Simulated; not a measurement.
# TaF₅: relaxation step by step

Recipe of this trial structure of TaF₅: species swapped into a database cell of ZrNi5 (F-43m, No. 216), with Ta on the Zr sites and F on the Ni sites. Lengths were set from tabulated atomic sizes, so they are only a guess.

```
Ta F
1.0
     0.00000    3.47167    3.47167
     3.47167    0.00000    3.47167
     3.47167    3.47167    0.00000
Ta F
1 5
Cartesian
  0.0000 0.0000 0.0000
  1.7358 1.7358 1.7358
  4.3396 2.6038 2.6038
  4.3396 4.3396 4.3396
  2.6038 4.3396 2.6038
  2.6038 2.6038 4.3396
```

Theory: DFT PBE, scalar-relativistic, plane waves, PAW. Cutoff 420 eV, Gaussian smearing, Γ-centred meshes. Cell and atoms relax first on a coarse mesh and then on a converged one. In between, the cell is made exact in the group found at 0.06 Å. The steps can't lower the symmetry of their start.

Steps on the 4×4×4 mesh (6 atoms, 8 steps). The free energy counts from the last step; the plane-wave basis is renewed at times, which shifts energy and pressure.

```tsv
step	ΔF (meV/atom)	V (Å³/atom)	P (GPa)	largest force component (eV/Å)
1	659.5	13.95	-26.67	0.152
2	328.2	12.01	-25.40	0.034
3	75.7	10.24	-16.66	0.193
4	-4.1	9.05	-0.35	0.060
5	-4.4	9.03	0.05	0.014
6	0.0	9.03	-1.06	0.015
7	-0.5	8.98	0.02	0.002
8	0.0	8.98	-0.07	0.002
```

The relaxed structure, after a last relaxation on the converged mesh:

```xyz
6
Lattice="0.0000 2.9976 2.9976 2.9976 0.0000 2.9976 2.9976 2.9976 0.0000" Properties=species:S:1:pos:R:3 pbc="T T T"
Ta    0.0000    0.0000    0.0000
F     4.4964    4.4964    4.4964
F     3.7473    2.2479    3.7473
F     3.7473    3.7473    2.2479
F     2.2479    2.2479    2.2479
F     2.2479    3.7473    3.7473
```

The symmetry stays F-43m (No. 216). The volume per atom shrinks by 35.6 %, from 13.9 to 9.0 Å³. The shortest distance goes from 2.45 Å (F–F) to 2.12 Å (F–F). The energy falls by about 0.66 eV/atom (the start's value is from the coarse mesh). The end is written in a standard setting, so origin, axes and order of atoms can differ from the start's. Ta is surrounded by 16 F at 2.49–2.60 Å; F on a site of symmetry -43m is surrounded by 12 F at 2.49 Å and 4 Ta at 2.60 Å; F on a site of symmetry 3m is surrounded by 6 F at 2.12 Å, 3 Ta at 2.49 Å and 3 F at 2.49 Å.

For TaF₅, the volume per atom is 8.98 Å³, the density is 8.51 g/cm³ and the energy over the elements is −1.171 eV/atom. The gap on the 10×10×10 mesh of the 6-atom cell is 0.07 eV.

Energies over the elements count from the elements' standard structures at the same level (F₂ as a molecule), with no fitted energy shifts.

The last run used Gaussian smearing of 0.01 eV. Spin–orbit coupling, which can matter for Ta, is left out. Small gaps are read on the mesh alone, and bands can cross between its points. A structure relaxed within its symmetry needn't be a true minimum. In all, the 4 runs took 2.8 min on 1 thread of Intel(R) Xeon(R) Processor @ 2.50GHz (Skylake/Cascade Lake), with other jobs on the host. Another cell of TaF5 relaxed alike, in P-62m, lies 1.09 eV/atom lower, so this cell isn't the stable form at this level.
